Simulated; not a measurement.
# Ta3H: balancing the decomposition

Method: DFT PBE, scalar-relativistic, plane waves, PAW. Settings: cutoff 420 eV, Γ-centred meshes spaced at most about 0.3 Å⁻¹, and about 0.25 Å⁻¹ or finer for metals (2π included), Gaussian smearing. No spin polarisation.

The zero of energy is the elements' standard structures at the same level (H₂ as a molecule); no fitted shifts are applied.

Temperature and zero-point effects are left out. Spin–orbit coupling, which can matter for Ta, is left out. With hydrogen, zero-point motion can shift formation energies by some tens of meV/atom.

A trial structure of Ta3H (reached from: Tb3Mg type (P4/mmm); relaxed: space group P4/mmm (No. 123), a = 2.793 Å, c = 7.520 Å) has a formation energy of 0.378 eV/atom. At its composition the lowest mixture among the elements and 2 reference phases computed alike (others may be missing) consists of these:

```json
{"phase": "Ta (solid)", "source": "element", "ΔE_f (eV/atom)": "-0.001"}
{"phase": "Ta2H (C222)", "source": "Materials Project", "ΔE_f (eV/atom)": "-0.158"}
```

The lowest database cell of Ta (-0.001) lies slightly below the reference, hence the non-zero entry.

Q: Write the balanced decomposition and find its energy per atom, per formula unit and per mole of formula units.

A: Balancing Ta and H gives Ta3H → Ta + Ta2H. The left side holds 4 atoms, and the products take 1/4 (Ta) and 3/4 (Ta2H) of them. The mixture therefore lies at 1/4 × (-0.001) + 3/4 × (-0.158) = -0.119 eV/atom. The reaction energy is -0.119 − (0.378) = -0.497 eV/atom. Times 4 atoms that is -1.988 eV per Ta3H, and times 96.485 it is -192 kJ per mole of Ta3H. Decomposition is downhill, so the trial structure is unstable against this mixture.
